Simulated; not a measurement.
FGe:
```xyz
4
Lattice="4.2845 0.0000 0.0000 -2.1423 3.7105 0.0000 0.0000 0.0000 35.0000" Properties=species:S:1:pos:R:3 pbc="T T F"
Ge     0.0000     2.4737    17.2073
Ge     2.1423     1.2368    17.7927
F      0.0000     2.4737    15.4359
F      2.1423     1.2368    19.5641
```
Free-standing layer in the xy plane with vacuum along z and no interaction between images.

In-plane strain on the PBE-relaxed layer, atoms relaxed; PBE in a plane-wave PAW code. Each strained cell keeps its own symmetry and size, so the chair's buckling can change but the layer can't ripple over longer distances under compression; words on stability below refer to the unstrained layer. The work function is taken from the computed Fermi level; where the layer has a gap, that level's place inside it is arbitrary, so small shifts with strain need not follow the band edges.

```csv
strain x / y (%),ΔE (meV/atom),tension xx (N/m),tension yy (N/m),thickness (Å),work function (eV)
-4 / -4,16.4,-1.86,-1.86,4.18,6.85
-2 / -2,3.8,-0.80,-0.80,4.15,7.02
-1 / 0,0.4,-0.31,-0.07,4.13,7.04
0 / 0,0.0,0.01,0.01,4.13,7.05
1 / 0,0.4,0.30,0.07,4.12,7.03
2 / 2,3.5,0.67,0.67,4.11,7.01
4 / 4,13.1,1.18,1.18,4.09,6.95
```

Space group P-3m1 (capped honeycomb (chair)-type). The layer was typed in or built on a layer type; whether it exists free-standing was not checked. Symmetry was held in the PBE relaxation; whether a distortion lowers the energy is not shown.

Potentials: the later of the program's two PAW sets.
